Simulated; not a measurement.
Q: MgGa$_{2}$O$_{4}$ (spinel, space group No. 227) is relaxed with PBE (plane waves, PAW). What lattice parameters of the conventional cell result?

A: a = 8.449 Å.

Q: Give the free coordinates with the occupied sites.

A: In one choice of origin and axes:

```tsv
atom	site	symmetry	x	y	z
Ga	16c	.-3m	0.1250	0.1250	0.1250
Mg	8b	-43m	0.5000	0.5000	0.5000
O	32e	.3m	0.3639	0.3639	0.3639
```

Q: Is it a metal or does it have a gap at this level?

A: A gap of 3.13 eV, direct.

Space group Fd-3m (spinel). The cell was relaxed with PBE under the symmetry of its start. Spin–orbit coupling is left out wherever it is not named.

Potentials: the later of the program's two PAW sets.
